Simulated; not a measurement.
TeO2:
```
TeO2
1.0
    4.43441     0.00000     0.00000
    0.00000     4.88378     0.00000
    0.00000     0.00000     8.78168
Te O
4 8
Direct
  0.38143   0.03235   0.60250
  0.11857   0.96765   0.10250
  0.88143   0.46765   0.39750
  0.61857   0.53235   0.89750
  0.77393   0.14321   0.53986
  0.72607   0.85679   0.03986
  0.27393   0.35679   0.46014
  0.22607   0.64321   0.96014
  0.17069   0.75321   0.27508
  0.32931   0.24679   0.77508
  0.67069   0.74679   0.72492
  0.82931   0.25321   0.22492
```

Relaxed with r²SCAN. Special points in fractions of this cell's reciprocal vectors: Γ (0.000, 0.000, 0.000); X (0.500, 0.000, 0.000); S (0.500, 0.500, 0.000); Y (0.000, 0.500, 0.000); Z (0.000, 0.000, 0.500); U (0.500, 0.000, 0.500); R (0.500, 0.500, 0.500); T (0.000, 0.500, 0.500).

Problem. List the band energies nearest the valence-band maximum at these points for r²SCAN (plane waves, PAW).

Solution. In eV from the valence-band maximum; about four levels below and three above (degenerate sets whole), none deeper than 8.9 eV; points with the same levels are listed once.

```
k                    below                above
-  -----------------------  -------------------
Γ  -1.17 -1.14 -0.48 -0.01       4.30 4.50 4.83
X  -0.79 -0.79 -0.37 -0.37  4.01 4.01 5.24 5.24
S  -0.62 -0.62 -0.58 -0.58  3.97 3.97 4.34 4.34
Y  -1.02 -1.02 -0.41 -0.41  4.22 4.22 4.97 4.97
Z  -0.80 -0.80 -0.19 -0.19  3.84 3.84 5.19 5.19
U  -0.86 -0.86 -0.44 -0.44  4.26 4.26 4.27 4.27
R  -0.60 -0.60 -0.60 -0.60  4.30 4.30 4.30 4.30
T  -1.10 -1.10 -0.53 -0.53  4.34 4.34 4.99 4.99
```

Space group P2_12_12_1. The workflow started from a Materials Project entry (that database holds measured and hypothetical structures alike); the Crystallography Open Database files this formula in space group No. 19, but the cells were not matched. Its standing as an ambient phase is unchecked. The r²SCAN relaxation kept the symmetry of its start; whether a distortion lowers the energy is not shown. Spin–orbit coupling is left out wherever it is not named.

Potentials: the earlier of the program's two PAW sets.
